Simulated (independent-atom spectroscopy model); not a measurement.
## Y₃Si₂Rh₂: electron backscattering and penetration

Material: Y₃Si₂Rh₂, density 6.175 g/cm³ (from a DFT-relaxed cell). Monte Carlo simulation with 6000 electron tracks, free-atom Dirac elastic cross sections and the Joy-Luo stopping power; no straggling, secondaries or channelling.

Beam tilt 30° from the normal.

| beam (keV) | backscatter coefficient | mean exit energy / beam energy | depth holding 99 % of tracks (nm) | median deposition depth (nm) | radius holding 90 % of exits (nm) |
| --- | --- | --- | --- | --- | --- |
| 3 | 0.38 | 0.71 | 77 | 22 | 38 |
| 10 | 0.38 | 0.72 | 470 | 130 | 270 |
| 25 | 0.40 | 0.73 | 2100 | 620 | 1200 |

Run: 1.5 s of CPU time on 1 thread of Intel(R) Xeon(R) Processor @ 2.60GHz (shared host), peak memory 0.87 GiB.
